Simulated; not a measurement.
**Calculated with an electronic-structure code: Ba₃PbO, vacancy hop by nudged elastic band**

input.yaml:

```yaml
crystal:
  lattice:
    - [5.541568, 0.0, 0.0]
    - [0.0, 5.541568, 0.0]
    - [0.0, 0.0, 11.083136]
  atoms:
    - { symbol: Pb, position: [0.49985361, 0.49808695, 0.25143328] }
    - { symbol: Ba, position: [0.49825867, 0.00775131, -0.0009008] }
    - { symbol: Ba, position: [-0.00193255, 0.49964964, -0.0006464] }
    - { symbol: Ba, position: [0.0007897, -0.00441967, 0.24838759] }
    - { symbol: O, position: [-0.00340593, -0.00101142, 2.662e-05] }
    - { symbol: Pb, position: [0.49934413, 0.50246376, 0.7507195] }
    - { symbol: Ba, position: [-7.409e-05, 0.49898698, 0.49976249] }
    - { symbol: Ba, position: [0.00180335, -0.00104, 0.74991409] }
    - { symbol: O, position: [-0.00028508, 0.00139678, 0.50207533] }
kpoints:
  mp_grid: { grid: [3, 3, 2] }
magnetization:
  spin_polarized: false
scf:
  occupations: { method: fermi_dirac, width: 0.1 }
hamiltonian:
  pseudopotentials: { kind: paw }
  xc: pbe
basis:
  ecutwfc: 420
neb:
  images: 5
  relax_end_points: true
  climbing: true
  f_tol: 0.1
  max_iterations: 40
  order_check: false
  final_atoms:
    - { symbol: Pb, position: [0.49985361, 0.49808695, 0.25143328] }
    - { symbol: Ba, position: [0.49825867, 0.00775131, -0.0009008] }
    - { symbol: Ba, position: [-0.00193255, 0.49964964, -0.0006464] }
    - { symbol: Ba, position: [-0.498434, 0.00128579, 0.49738351] }
    - { symbol: O, position: [-0.00340593, -0.00101142, 2.662e-05] }
    - { symbol: Pb, position: [0.49934413, 0.50246376, 0.7507195] }
    - { symbol: Ba, position: [-7.409e-05, 0.49898698, 0.49976249] }
    - { symbol: Ba, position: [0.00180335, -0.00104, 0.74991409] }
    - { symbol: O, position: [-0.00028508, 0.00139678, 0.50207533] }
```

Launch command:

```bash
dft run input.yaml --threads 4 --pin off --max-ram 8192MiB --backend cpu --events-out ev --progress --plain --runs-dir out
```

Origin of the cell: a database entry, scaled a little.

The cell is 1×1×2 cells of Ba3PbO with one Ba taken out; atom 4 (Ba) hops into the empty site, 3.91 Å away before the end points are relaxed. All atoms were shaken by about 0.02 Å first.

Output (shortened):

```
Warning: neb: disabling space-group detection — the band's intermediate images generally break the endpoint symmetry, so no spatial operation reduces the k-mesh or symmetrises the density, ex […]
Pseudopotentials: kind: paw
Pseudopotential: Pb, paw, valence charge 14, recommended cutoff 420 eV (normal), Pb.paw
Pseudopotential: Ba, paw, valence charge 10, recommended cutoff 420 eV (normal), Ba.paw
Pseudopotential: O, paw, valence charge 6, recommended cutoff 420 eV (normal), O.paw
Functional definition: PBE
  exchange = pbe_x(kappa = kappa, mu = beta*pi^2/3)
  correlation = pbe_c(beta = beta)
parallel-image band execution: 4 concurrent image workers
NEB image 0
Crystal: 9 atoms, lattice volume = 340.352 Å³
Basis set: ecut = 420 eV, 6649 PW (Γ), exchange–correlation on 80×80×150 points (8 copies of the dense FFT grid, shifted against one another)
[… 9 lines left out …]
Initial density: superposition of atomic densities (neutral atoms: chi_scale 0, normalization atom), corrected by the library's trained network
Functional: x = pbe(κ = 0.804, μ = 0.219515), c = pbe(β = 0.066725)
SCF iter   1: F=—  HF=-54701.711492 eV  Δρ=3.40e-3  dr2=1.20e-1
SCF iter   2: F=—  HF=-54701.711917 eV  Δρ=5.15e-3  dr2=1.13e-1
SCF iter   3: F=—  HF=-54701.700375 eV  Δρ=1.13e-3  dr2=6.45e-3
[… 4 lines left out …]
SCF iter   8: F=—  HF=-54701.699726 eV  Δρ=1.11e-5  dr2=6.04e-7
SCF iter   9: F=—  HF=-54701.699726 eV  Δρ=4.82e-6  dr2=1.96e-7
SCF iter  10: F=-54701.699726 eV  HF=-54701.699726 eV  Δρ=9.16e-7  dr2=4.11e-9
NEB iter   1: max|band force component| = 1.239e1 eV/Å  barrier→ = 4.8756 eV  barrier← = 5.0114 eV  Δτ_max = 0.1972 Å  (68 SCF iters)
NEB iter   2: max|band force component| = 5.123e0 eV/Å  barrier→ = 2.2034 eV  barrier← = 2.3393 eV  Δτ_max = 0.2000 Å  (50 SCF iters)
NEB iter   3: max|band force component| = 2.246e0 eV/Å  barrier→ = 1.2500 eV  barrier← = 1.3859 eV  Δτ_max = 0.1990 Å  (50 SCF iters)
NEB iter   4: max|band force component| = 7.783e-1 eV/Å  barrier→ = 0.8356 eV  barrier← = 0.9714 eV  Δτ_max = 0.1997 Å  (47 SCF iters)
NEB iter   5: max|band force component| = 4.816e-1 eV/Å  barrier→ = 0.6253 eV  barrier← = 0.7612 eV  CI = image 3  Δτ_max = 0.2000 Å  (45 SCF iters)
NEB iter   6: max|band force component| = 3.771e-1 eV/Å  barrier→ = 0.5317 eV  barrier← = 0.6675 eV  CI = image 3  Δτ_max = 0.2000 Å  (43 SCF iters)
NEB iter   7: max|band force component| = 4.597e-1 eV/Å  barrier→ = 0.4050 eV  barrier← = 0.5408 eV  CI = image 4  Δτ_max = 0.2000 Å  (43 SCF iters)
NEB iter   8: max|band force component| = 3.727e-1 eV/Å  barrier→ = 0.3697 eV  barrier← = 0.5056 eV  CI = image 4  Δτ_max = 0.2000 Å  (45 SCF iters)
NEB iter   9: max|band force component| = 2.946e-1 eV/Å  barrier→ = 0.3727 eV  barrier← = 0.5086 eV  CI = image 4  Δτ_max = 0.2000 Å  (43 SCF iters)
NEB iter  10: max|band force component| = 2.209e-1 eV/Å  barrier→ = 0.3694 eV  barrier← = 0.5052 eV  CI = image 4  Δτ_max = 0.2000 Å  (41 SCF iters)
NEB iter  11: max|band force component| = 1.435e-1 eV/Å  barrier→ = 0.3681 eV  barrier← = 0.5040 eV  CI = image 4  Δτ_max = 0.2000 Å  (40 SCF iters)
NEB iter  12: max|band force component| = 1.922e-1 eV/Å  barrier→ = 0.3657 eV  barrier← = 0.5015 eV  CI = image 4  Δτ_max = 0.0609 Å  (41 SCF iters)
NEB iter  13: max|band force component| = 1.276e-1 eV/Å  barrier→ = 0.3605 eV  barrier← = 0.4963 eV  CI = image 4  Δτ_max = 0.0502 Å  (39 SCF iters)
NEB iter  14: max|band force component| = 1.110e-1 eV/Å  barrier→ = 0.3535 eV  barrier← = 0.4894 eV  CI = image 4  Δτ_max = 0.1007 Å  (38 SCF iters)
NEB iter  15: max|band force component| = 1.197e-1 eV/Å  barrier→ = 0.3483 eV  barrier← = 0.4841 eV  CI = image 4  Δτ_max = 0.0387 Å  (40 SCF iters)
NEB iter  16: max|band force component| = 6.744e-2 eV/Å  barrier→ = 0.3472 eV  barrier← = 0.4831 eV  CI = image 4  Δτ_max = 0.0000 Å  (36 SCF iters)
--- NEB band (7 images, 16 band iterations, 709 SCF iterations, 262 more in tests of the images' electronic states and relaxations of end points) ---
  forward barrier  = 0.347217 eV
  backward barrier = 0.483060 eV
  lagrangian_above_aufbau_ev (what the smearing adds, to first order; not taken off the barriers): saddle image -0.111775 eV, end points -0.086688 and -0.136948 eV
  climbing image's point = of an order that was not read
  energies are F+E_penalty+E_count in eV, relative to image 0
  image     s (Å)  Δ vs image 0  max|band force component| (eV/Å)
      0    0.0000      0.000000                                 —
      1    1.1447      0.171692                          1.127e-2
      2    2.2893      0.198500                          2.223e-2
      3    3.4337      0.046226                          6.744e-2
  *   4    4.5777      0.347217                          4.273e-2
      5    5.5184      0.101803                          1.776e-2
      6    6.4590     -0.135843                                 —
```

The converged band:

```tsv
image	path over all atoms (Å)	ΔF (eV)	Ba x	y	z (Å)
0	0.00	0.000	0.34	-0.02	3.06
1	1.14	0.172	0.15	-0.03	3.21
2	2.29	0.199	-0.27	-0.03	3.23
3	3.43	0.046	-0.78	-0.01	3.59
4	4.58	0.347	-1.61	-0.01	4.18
5	5.52	0.102	-2.20	-0.01	4.76
6	6.46	-0.136	-2.67	-0.03	5.26
```

Relaxed start, forces in eV/Å:

```xyz
9
Lattice="5.542 0.000 0.000 0.000 5.542 0.000 0.000 0.000 11.083" Properties=species:S:1:pos:R:3:forces:R:3 pbc="T T T" image=0
Pb    2.921    2.760    2.343    0.002    0.001   -0.002
Ba    3.010   -0.023    0.023    0.011    0.003    0.000
Ba    0.174    2.719    0.021   -0.006   -0.003    0.000
Ba    0.336   -0.024    3.062   -0.005    0.002    0.004
O     0.200    0.062    0.284    0.001   -0.002    0.001
Pb    2.948    2.744    8.730    0.004    0.000   -0.001
Ba   -1.369    2.555    5.501   -0.001   -0.003    0.000
Ba    0.390   -0.023    7.779   -0.006    0.001   -0.001
O    -0.329    0.324    5.515    0.000    0.002    0.000
```

Highest image (4), forces in eV/Å:

```xyz
9
Lattice="5.542 0.000 0.000 0.000 5.542 0.000 0.000 0.000 11.083" Properties=species:S:1:pos:R:3:forces:R:3 pbc="T T T" image=4
Pb    2.536    2.759    2.530    0.006   -0.018   -0.005
Ba    2.551    0.003    0.114   -0.036    0.001    0.004
Ba   -0.194    2.819    0.209   -0.006   -0.015    0.004
Ba   -1.608   -0.013    4.182    0.006    0.019    0.011
O    -0.225   -0.114   -0.240    0.043    0.013    0.001
Pb    2.675    2.762    8.659   -0.001    0.001   -0.001
Ba    0.789    2.667    5.629    0.000    0.015    0.003
Ba   -0.243   -0.030    8.278   -0.003    0.006   -0.011
O     0.157    0.260    5.736   -0.010   -0.021   -0.006
```

Relaxed end, forces in eV/Å:

```xyz
9
Lattice="5.542 0.000 0.000 0.000 5.542 0.000 0.000 0.000 11.083" Properties=species:S:1:pos:R:3:forces:R:3 pbc="T T T" image=6
Pb    2.814    2.775    2.771    0.001    0.000    0.000
Ba    2.874    0.035    0.283   -0.001    0.000    0.000
Ba    0.038    2.872    0.285    0.001    0.000    0.000
Ba   -2.668   -0.026    5.258   -0.001    0.000   -0.001
O    -0.176   -0.159   -0.195    0.000    0.000    0.000
Pb    2.757    2.775    8.312    0.000    0.000    0.000
Ba    0.038    2.679    5.256    0.001    0.001    0.000
Ba    0.013    0.005    8.312   -0.001    0.000    0.000
O    -0.175    0.168    5.736    0.000    0.000    0.000
```

Barrier of this path: 0.35 eV forwards, 0.48 eV backwards, after 16 band iterations.

Caveats: no spin, though holes on the anions or broken bonds may carry moments; no spin-orbit coupling, though heavy elements are present; the k mesh is coarse if the cell is a metal; a small cell with a neutral vacancy and no spin, whose shape can make like sites unlike; the cell is held at a rescaled volume, and strain moves barriers; the hop was drawn among near neighbours and need not be the easiest path; few images and a loose tolerance, and neither the top nor the ends were tested for their order; another atom moves far along the path; the path has more than one hump.

Time: 14 min on 4 threads of Arm Neoverse V1, with other jobs on the host, peak memory 1.5 GiB, from the program's own first density.
